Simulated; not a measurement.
BaSrTi2O6 in space group Fm-3m (No. 225; Sr on 4a, Ti on 8c, O on 24d, Ba on 4b) under volume change, DFT-PBE with PAW potentials, scaled uniformly.

| V (Å³/atom) | E − E(relaxed) (meV/atom) | P (GPa) | gap on the k-mesh (eV) |
|---|---|---|---|
| 11.470 | 62.9 | 19.37 | 2.00 |
| 11.848 | 26.4 | 11.83 | 1.93 |
| 12.226 | 6.3 | 5.43 | 1.87 |
| 12.604 | 0.0 | 0.00 | 1.81 |
| 12.983 | 5.6 | -4.61 | 1.75 |
| 13.361 | 21.2 | -8.52 | 1.69 |
| 13.739 | 45.3 | -11.84 | 1.63 |

### Question
What does a third-order Birch–Murnaghan fit give for V₀, B₀ and B′?

### Answer
V₀ = 12.60 Å³/atom, B₀ = 166 GPa, B′ = 4.4.

### Question
How does the gap respond to pressure near equilibrium?

### Answer
dE_g/d ln V ≈ -2.0 eV, so dE_g/dP = −(dE_g/d ln V)/B₀ ≈ 12 meV/GPa (for the gap sampled on this mesh).

The start of the workflow was typed in or built on a structure type; neither database checked (COD, Materials Project) lists it. Whether it is the stable phase at ambient conditions was not checked. The PBE relaxation kept the symmetry of its start; its stability against distortions is not shown here. The workflow began spin-polarised and lost its moments. Scalar-relativistic: spin–orbit coupling is off unless named, which matters more the heavier the elements.

Potentials: the later of the program's two PAW sets.
